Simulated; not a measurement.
A decomposition energy, worked out: TaAl4

Theory: DFT PBE, scalar-relativistic, plane waves, PAW. Settings: cutoff 420 eV, Γ-centred meshes spaced at most about 0.3 Å⁻¹, and about 0.25 Å⁻¹ or finer for metals (2π included), Gaussian smearing. No spin polarisation.

Formation energies are uncorrected and refer to the elements' standard structures at the same level.

All energies are static (0 K, no zero-point motion). Spin–orbit coupling, which can matter for Ta, is left out.

A trial structure of TaAl4 (reached from: PtPb4 type (P4/nbm); relaxed: space group P4/nbm (No. 125), a = 5.388 Å, c = 6.377 Å) has a formation energy of 0.216 eV/atom. At its composition the lowest mixture among the elements and 3 reference phases computed alike (others may be missing) consists of these:

```csv
phase,source,ΔE_f (eV/atom)
Al (solid),element,0.000
TaAl3 (I4/mmm),COD,-0.314
```

Question: Write the balanced decomposition and find its energy per atom, per formula unit and per mole of formula units.

Answer: Balancing Ta and Al gives TaAl4 → Al + TaAl3. The left side holds 5 atoms, and the products take 1/5 (Al) and 4/5 (TaAl3) of them. The mixture therefore lies at 1/5 × (0.000) + 4/5 × (-0.314) = -0.251 eV/atom. The reaction energy is -0.251 − (0.216) = -0.467 eV/atom. Times 5 atoms that is -2.335 eV per TaAl4, and times 96.485 it is -225 kJ per mole of TaAl4. Decomposition is downhill, so the trial structure is unstable against this mixture.
